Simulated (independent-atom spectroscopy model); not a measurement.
Calculated thin-foil intensities (RBEB ionisation, xraylib yields and rates) for an ideal detector. Only a fixed set of main lines is modelled (Kα, Kβ; from Sc Lℓ, Lη, Lα, Lβ1-4,6,15, Lγ1-3; from Gd Mα and Mβ, which are rough), and Siegbahn partners within 80 eV are merged at their weighted mean. Lines under 0.5 % are left out. Conditions: 80 keV beam, spectrum up to 20 keV.

Q: Which composition gives this spectrum?

```csv
energy (keV),relative intensity
2.121,100.0
2.203,53.5
3.045,1.1
3.313,15.6
3.443,30.4
3.590,1.8
3.663,12.8
3.734,5.3
3.905,3.6
4.132,1.5
4.376,1.0
8.494,2.7
9.628,5.4
9.713,47.5
11.160,0.65
11.205,2.3
11.443,18.2
11.583,9.9
11.610,2.7
13.382,3.6
13.709,0.59
13.807,0.73
```

In this model the signal per atom, relative to the largest, is 1.00 for the peak at 2.121, 0.607 for the peak at 3.443, 0.626 for the peak at 3.313.

A. KSn₂Au₄
B. KSn₃Au₃
C. KSn₆Au₄
D. K₃Sn₄Au

A: A. Assignments: 2.121 Au Mα1,2, 2.203 Au Mβ, 3.045 Sn Lℓ, 3.313 K Kα1,2, 3.443 Sn Lα1,2, 3.590 K Kβ1,3, 3.663 Sn Lβ1, 3.734 Sn Lβ3,4, 3.905 Sn Lβ2,15, 4.132 Sn Lγ1, 4.376 Sn Lγ2,3, 8.494 Au Lℓ, 9.628 Au Lα2, 9.713 Au Lα1, 11.160 Au Lβ6, 11.205 Au Lβ4, 11.443 Au Lβ1, 11.583 Au Lβ2,15, 11.610 Au Lβ3, 13.382 Au Lγ1, 13.709 Au Lγ2, 13.807 Au Lγ3. Intensity over signal per atom gives Au 100.0/1.00 ≈ 100, Sn 30.4/0.607 ≈ 50, K 15.6/0.626 ≈ 25, in the ratio 4 : 2 : 1.
